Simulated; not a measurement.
C:
```yaml
crystal:
  lattice:
    - [3.74932, 0.00000, 0.00000]
    - [0.00000, 4.49184, 0.00000]
    - [0.00000, 0.00000, 26.00000]
  atoms:
    - { symbol: C, position: [0.30615, 0.16128, 0.50000] }
    - { symbol: C, position: [0.69385, 0.16128, 0.50000] }
    - { symbol: C, position: [0.30615, 0.83872, 0.50000] }
    - { symbol: C, position: [0.69385, 0.83872, 0.50000] }
    - { symbol: C, position: [0.00000, 0.33943, 0.50000] }
    - { symbol: C, position: [0.00000, 0.66057, 0.50000] }
```
Free-standing layer in the xy plane with vacuum along z and no interaction between images.

Relaxed with r²SCAN+D4.

Task: All from DFT-r²SCAN+D4 with PAW potentials, unless another level is named. Give the electronic character.

Result: metallic.

Task: Next, the work function?

Result: 4.33 eV.

Space group Pmmm (biphenylene network-type). The layer was typed in or built on a layer type; whether it exists free-standing was not checked. It is flat by the symmetry kept. Symmetry was held in the r²SCAN+D4 relaxation; whether a distortion lowers the energy is not shown.

Potentials: the later of the program's two PAW sets.
